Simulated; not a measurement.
Relaxed FeS2 (marcasite type, space group Pnnm):

```
FeS2
1.0
    4.36746     0.00000     0.00000
    0.00000     5.33315     0.00000
    0.00000     0.00000     3.34448
Fe S
2 4
Direct
  0.50000   0.50000   0.50000
  0.00000   0.00000   0.00000
  0.70718   0.87440   0.50000
  0.20718   0.62560   0.00000
  0.79282   0.37440   0.00000
  0.29282   0.12560   0.50000
```

Scan: atom 4 (S, nearest neighbour Fe at 2.192 Å; its periodic images, 3.3 Å or more away, move with it) is displaced along Cartesian z, direction (0.000, 0.000, 1.000) in Cartesian axes, by s. The other atoms stay.

Method: PBEsol (plane waves to 420 eV, PAW, scalar-relativistic). k mesh 6×5×8 (Γ-centred), Fermi-Dirac smearing 0.05 eV. The energy includes the smearing's −TS. Left out: 2 of 11 points, with atoms too close for the PAW data. As the smearing reaches across the gap at some points, energies and forces of such displacements shift with the k mesh and the smearing. FeS2 is run without spin polarisation. FeS2 was relaxed with its symmetry unable to fall. Relaxed FeS2 has the space group of a phase filed in the COD or a table of measured cells, and wasn't matched to it further. The PAW data are the program's earlier set. The zero of ΔE is the undisplaced structure. The last digit holds for this mesh only.

```
s (Å)   ΔE (meV/cell)
------  -------------
-0.528         1781.4
-0.396       withheld
-0.264          450.1
-0.132          111.9
0.000             0.0
0.132           111.9
0.264           450.1
0.396        withheld
0.528          1781.4
```

Problem. Fit an even polynomial form (powers 2, 4, 6) to the given rows and predict ΔE at s = 0.396.

Solution. Least squares on the 7 given rows: ΔE = (6406)·s² + (1024)·s⁴ + (-3873)·s⁶, in meV/cell with s in Å; root-mean-square residual 0.09 meV/cell. At 0.396 the fit gives 1014.8 meV/cell; the calculation gives 1015.3 meV/cell, so the interpolation is off by -0.5 (-0.0 %). The quadratic term alone would give 1004.6 meV/cell.

(For displaced atoms, the force is minus the slope of the energy, and its curvature is a force constant, which sets phonon frequencies.)
